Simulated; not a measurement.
A starting guess for GaNi3C:

```xyz
5
Lattice="3.8467 0.0000 0.0000 0.0000 3.8467 0.0000 0.0000 0.0000 3.8467" Properties=species:S:1:pos:R:3 pbc="T T T"
Ga     0.0000     0.0000     0.0000
C      1.9233     1.9233     1.9233
Ni     0.0000     1.9233     1.9233
Ni     1.9233     1.9233     0.0000
Ni     1.9233     0.0000     1.9233
```

Spin-polarised; directions of the starting spins, atom by atom: 0 0 ↑ ↑ ↑.

Q: What pressure does PBEsol in a plane-wave PAW code find here?

A: -16.1 GPa.

Q: Cell and atoms are relaxed under the start's symmetry. What changes?

A: The volume shrinks by 8.5 % and the energy changes by -53 meV/atom; space group Pm-3m. Structure at the end of this first relaxation, on a coarse k-mesh:
```xyz
5
Lattice="3.7339 0.0000 0.0000 0.0000 3.7339 0.0000 0.0000 0.0000 3.7339" Properties=species:S:1:pos:R:3 pbc="T T T"
Ga     0.0000     0.0000     0.0000
C      1.8669     1.8669     1.8669
Ni     0.0000     1.8669     1.8669
Ni     1.8669     1.8669     0.0000
Ni     1.8669     0.0000     1.8669
```

The cell is a constructed one: a structure type filled with these elements; the Crystallography Open Database copy checked does not list it. Whether it is the stable phase at ambient conditions was not checked. Symmetry was held in the PBEsol relaxation; whether a distortion lowers the energy is not shown. The workflow began spin-polarised and lost its moments.

Potentials: the earlier of the program's two PAW sets. The files were generated under PBE; for other functionals the program regenerates the frozen cores, and for LDA and PBEsol the local potential too.
